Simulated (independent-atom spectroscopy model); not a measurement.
# La₄CdIr: electron backscattering and penetration

Material: La₄CdIr, density 7.824 g/cm³ (from a DFT-relaxed cell). Monte Carlo simulation with 6000 electron tracks, free-atom Dirac elastic cross sections and the Joy-Luo stopping power; no straggling, secondaries or channelling.

Input settings:

```yaml
task: "sem"
elements: ["La", "Cd", "Ir"]
counts: [4, 1, 1]
density: 7.824   # g/cm^3
beam_energy: [15, 20, 50]   # keV
tilt: 0   # deg
```

Beam tilt 0° from the normal.

```csv
beam (keV),backscatter coefficient,mean exit energy / beam energy,depth holding 99 % of tracks (nm),median deposition depth (nm),radius holding 90 % of exits (nm)
15,0.43,0.75,790,230,410
20,0.43,0.76,1200,360,650
50,0.45,0.76,5500,1600,2900
```

Run: 2.5 s of CPU time on 1 thread of Intel(R) Xeon(R) Processor @ 2.60GHz (shared host), peak memory 0.87 GiB.
